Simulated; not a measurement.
An unnamed-code run. Input:

Unnamed-code input:
```yaml
crystal:
  lattice:
    - [-4.8484356635, 4.8484356635, 2.6571463026]
    - [4.8484356635, -4.8484356635, 2.6571463026]
    - [4.8484356635, 4.8484356635, -2.6571463026]
  atoms:
    - { symbol: Cs, position: [0.75, 0.25, 0.5] }
    - { symbol: Cs, position: [0.0, 0.0, 0.0] }
kpoints:
  mp_grid: { grid: [9, 9, 9] }
  band_path:
    path:
      - [[0.0, 0.0, 0.0], [0.0, 0.0, 0.5], [-0.5, 0.5, 0.5], [0.0, 0.0, 0.0], [0.3250875042, 0.3250875042, -0.3250875042]]  # Γ-X-M-Γ-Z
      - [[-0.3250875042, 0.6749124958, 0.3250875042], [-0.5, 0.5, 0.5]]  # Z_0-M
      - [[0.0, 0.0, 0.5], [0.25, 0.25, 0.25], [0.0, 0.5, 0.0], [0.0, 0.0, 0.0]]  # X-P-N-Γ
    npoints: 14
hamiltonian:
  xc: r2scan
  pseudopotentials: { kind: paw }
scf:
  n_extra_bands: 8
  convergence: { dr2_threshold: 0.0000000001 }
  occupations: { method: gaussian, width: 0.1 }
checkpoint: { write: metal.run }
output:
  forces: true
  stress: true
  eigenvalues: true
  cutoff_correction: 700 eV
  dos:
    e_range: [-15.0, 12.0]
    de: 0.05
    nscf_kmesh: { grid: [13, 13, 13] }
    projected: { site_lists: { cell: [Cs] } }
```

Output (shortened):

```
Pseudopotentials: kind: paw
Pseudopotential: Cs, paw, valence charge 9
Functional definition: r2SCAN
Crystal: 2 atoms, lattice volume = 249.850 Å³
Basis set: ecut = 500 eV, 6361 PW (Γ), exchange–correlation on 216×216×216 points (64 copies of the dense FFT grid, shifted against one another)
Bands: 17, of which v1, the nominal top of the filled ones, is band 9 counted from 1 (8 counted from 0)
Symmetry: 16 space group operations
Space group: I41/amd (ITA 141), of the structure as read, at distance tolerance 6.3e-5 Å
k-points: 75 of 729
PAW frozen core: Cs, regenerated for the run's functional
Initial wavefunctions: pseudopotential atomic-orbital guess
Eigensolver: davidson
Functional: x = r2scan, c = r2scan; τ floored in thin density (d = 2e-4 eV/Å³)
SCF iter   1: F=—  HF=-11371.740698 eV  |F-HF|=—  |Δ(HF+E_count)|=         —  Δρ=2.18e-3  dr2=1.72e-2  dr2_τ=3.26e-4  ethr=1.77e-3  ⟨swp⟩=8.0  Hψ=8864  notcnv=0
all-band conjugate gradients solve this SCF's bands
preconditioner: auto → Kerker (q_TF=auto, 1.760 Å⁻¹)
SCF iter   2: F=—  HF=-11371.745582 eV  |F-HF|=—  |Δ(HF+E_count)|=   4.88e-3  Δρ=1.20e-3  dr2=7.20e-3  dr2_τ=1.71e-4  ethr=9.54e-5  ⟨swp⟩=2.1  Hψ=2987  notcnv=0  defer=157
SCF iter   3: F=—  HF=-11371.747634 eV  |F-HF|=—  |Δ(HF+E_count)|=   2.05e-3  Δρ=3.63e-4  dr2=1.39e-3  dr2_τ=1.45e-5  ethr=4.00e-5  ⟨swp⟩=2.0  Hψ=2086  notcnv=0  defer=157
SCF iter   4: F=—  HF=-11371.748129 eV  |F-HF|=—  |Δ(HF+E_count)|=   4.95e-4  Δρ=1.19e-4  dr2=8.58e-5  dr2_τ=6.09e-6  ethr=7.72e-6  ⟨swp⟩=2.0  Hψ=1664  notcnv=0  defer=157
SCF iter   5: F=—  HF=-11371.748102 eV  |F-HF|=—  |Δ(HF+E_count)|=   2.69e-5  Δρ=2.66e-5  dr2=3.56e-6  dr2_τ=8.06e-8  ethr=4.77e-7  ⟨swp⟩=2.0  Hψ=1797  notcnv=0  defer=157
SCF iter   6: F=—  HF=-11371.748105 eV  |F-HF|=—  |Δ(HF+E_count)|=   2.76e-6  Δρ=1.03e-5  dr2=1.28e-6  dr2_τ=2.55e-9  ethr=1.98e-8  ⟨swp⟩=2.3  Hψ=1723  notcnv=0  defer=157
SCF iter   7: F=—  HF=-11371.748150 eV  |F-HF|=—  |Δ(HF+E_count)|=   4.53e-5  Δρ=4.62e-6  dr2=1.88e-7  dr2_τ=1.29e-9  ethr=7.10e-9  ⟨swp⟩=2.0  Hψ=1658  notcnv=0  defer=157
SCF iter   8: F=—  HF=-11371.748150 eV  |F-HF|=—  |Δ(HF+E_count)|=   1.35e-7  Δρ=1.27e-6  dr2=1.40e-8  dr2_τ=4.58e-11  ethr=1.04e-9  ⟨swp⟩=2.3  Hψ=1769  notcnv=0  defer=157
SCF iter  10: F=-11371.748150 eV  HF=-11371.748150 eV  |F-HF|=2.91e-11  |Δ(HF+E_count)|=   4.51e-9  Δρ=8.18e-8  dr2=2.68e-11  dr2_τ=8.29e-13  ethr=1.00e-12  ⟨swp⟩=10.7  Hψ=7680  notcnv=0
SCF 1 converged in 10 iterations: F = -11371.748150 eV  dr2 = 2.68e-11
NSCF: frozen V_eff on 115 k-points
NSCF: frozen V_eff on 196 k-points
SCF converged after 10 iterations
Free energy (F): -11371.748150 eV
Harris-Foulkes:  -11371.748150 eV  (|F-HF|=2.91e-11)
Internal energy: -11371.737025 eV  (E = F + TS)
E sigma→0 (E₀):  -11371.742588 eV
Entropy (-TS):   -0.011126 eV (-5.563 meV/atom)
Estimated correction to a cutoff of 700 eV: -0.000285 eV
Fermi energy:    1.994732 eV
--- Per-component energies (eV) ---
  E_band       = -201.792028
  E_kinetic    = 281.396506
  E_local      = -828.584215  (includes V_loc(G=0)·N_el)
  E_nonlocal   = 58.532663
  E_hartree    = 291.948271
  E_xc         = -321.635630
  E_vxc        = -271.035820  (∫ρ·V_xc dr)
  E_paw        = -10186.608107  (= ΣΔE_a)
  E_vpaw       = -39.589590  (= ΣTr[D̂ρ^β])
  E_aug_tail   =  0.000000  (compensation charges beyond the density's cutoff)
  E_vtau       = 13.591909  (kinetic-family band-sum trace: ∫τ·v_τ [+ j·A + Jᵃ·Aᵃ] dr)
  E_ewald      = -666.886270
  E_core_change = 0.099758  (= ΣΔE_core)
  E_smearing   = -0.011126  (= −TS)
  E_closure    =  0.000000  (closes the sum)
  Σ components = -11371.748150   (vs F -11371.748150, Δ=0.00e0)
  [band-id]    e_kinetic+e_local+e_nonlocal+2·e_hartree+e_vxc+e_vpaw+e_augmentation_tail+e_vtau = -201.792005   (vs E_band -201.792028, Δ=2.31e-5)
--- Forces (eV/Å), atoms counted from 1 ---
  atom   1  Cs     0.00000000     0.00000000     0.00000000
  atom   2  Cs     0.00000000     0.00000000     0.00000000
  max |Σ_I F_I| component: 0.00e0 eV/Å
--- Stress (GPa, compression-positive) ---
       -0.000062       0.000000       0.000000
        0.000000      -0.000062       0.000000
        0.000000       0.000000      -0.000925
  P = ⅓ Tr σ = -0.0003 GPa (-0.003 kbar)
  The stress holds the Pulay correction. Without it, at fixed plane waves, as pw.x and ABINIT print it: P = -0.0005 GPa
  The stress includes an estimate of the error left by incomplete SCF convergence (largest component  0.0000 GPa …
--- Band table (eV; the first three rows and the last of 75) ---
  k-point 0: bands = ["-22.9643", "-22.9508", "-9.4668", "-9.4668", "-9.3456", "-9.3434", "-9.3387", "-9.3387", "0.3032", "2.4204", "3.3771", "3.8050", "4.2067", "4.2761", "4.2761", "5.3242", "5.3242"]
  k-point 1: bands = ["-22.9639", "-22.9512", "-9.4636", "-9.4636", "-9.3524", "-9.3433", "-9.3430", "-9.3358", "0.3594", "2.4077", "3.2643", "3.8073", "4.1445", "4.2565", "4.3797", "5.3708", "5.3799"]
  k-point 2: bands = ["-22.9627", "-22.9524", "-9.4541", "-9.4541", "-9.3656", "-9.3561", "-9.3418", "-9.3338", "0.5251", "2.2788", "3.1614", "3.8197", "4.0092", "4.1963", "4.4831", "5.4288", "5.4435"]
  k-point 74: bands = ["-22.9577", "-22.9573", "-9.4886", "-9.4851", "-9.3470", "-9.3450", "-9.3268", "-9.3247", "1.8026", "2.0255", "2.3762", "2.5703", "4.1667", "4.1690", "5.2421", "5.3012", "5.7149"]
  band table: 17 of 17 bands, residual norms ≤ 1.0e-3 eV
```

Cost: about 2.6 core-minutes (a rough figure) on shared cores.

Space group I4_1/amd (β-Sn type). The cell is a constructed one: a structure type filled with these elements; the Crystallography Open Database copy checked does not list it. It is not the phase usual at ambient conditions (space group No. 229). Symmetry was held in the r²SCAN relaxation; of distortions, only those at the zone centre were tested. Axis ratios of metals converge slowly with the k-mesh, so a and c are less sure than the volume. Spin–orbit coupling is left out wherever it is not named.

Potentials: the later of the program's two PAW sets.

The unnamed code is a plane-wave DFT program.
